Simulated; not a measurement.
**Question.** Hill shear modulus from LDA minus that from PBEsol (% of the latter), each on its own relaxed cell (plane waves, PAW; no spin–orbit coupling, no Hubbard U), over 42 phases of the class «crystals with elements from indium on»: what sign and size do you expect?

**Answer.** Mean 8 %, median 6 %, mean absolute 8 %; eight in ten lie between 3 and 17 %, and 95 % are above zero.

Some cases that may be named, with their rank among the 42 from the lowest: WO3, ReO3 type 3 % (rank 4); BaZrS3, Pnma (Ba on 4c, Zr on 4a, S on 4c, S on 8d) 3 % (rank 5); HfO2, fluorite 6 % (rank 20); CsPbCl3, cubic perovskite 7 % (rank 24); Cs2AgBiBr6, Fm-3m (Bi on 4a, Ag on 4b, Cs on 8c, Br on 24e) 19 % (rank 40); I, molecular I2 type 39 % (rank 42).

The phases are those computed here (of each formula those with measured values and the lowest at some level), not a balanced benchmark, and neither functional is the truth. Pairs that end in unlike spin orders or unlike minima (c/a over 6 % apart, 30 % for weakly bound crystals), magnets with 4f shells, solids of gases and phases set aside for tests are left out, and so are metals.

1 hold 4f electrons in the valence, where a lower state may exist. 1 are weakly bound layers, chains or molecules.

Not the usual ambient phase: HfO2, fluorite; CsPbCl3, cubic perovskite. Standing as an ambient phase not checked: WO3, ReO3 type. Weakly bound layers, chains or molecules computed without a dispersion correction, so cells and soft constants are ill determined: I, molecular I2 type with LDA; I, molecular I2 type with PBEsol. Unstable at this level: WO3, ReO3 type with LDA; HfO2, fluorite with LDA; CsPbCl3, cubic perovskite with LDA. All cells were relaxed under the symmetry of their starts (and spin orders); stability against distortions was not tested throughout. Named crystals with no word on spin ran without spin polarisation. Spin–orbit coupling is left out wherever it is not named.

Potentials: the later of the program's two PAW sets.

The program is a plane-wave DFT code.
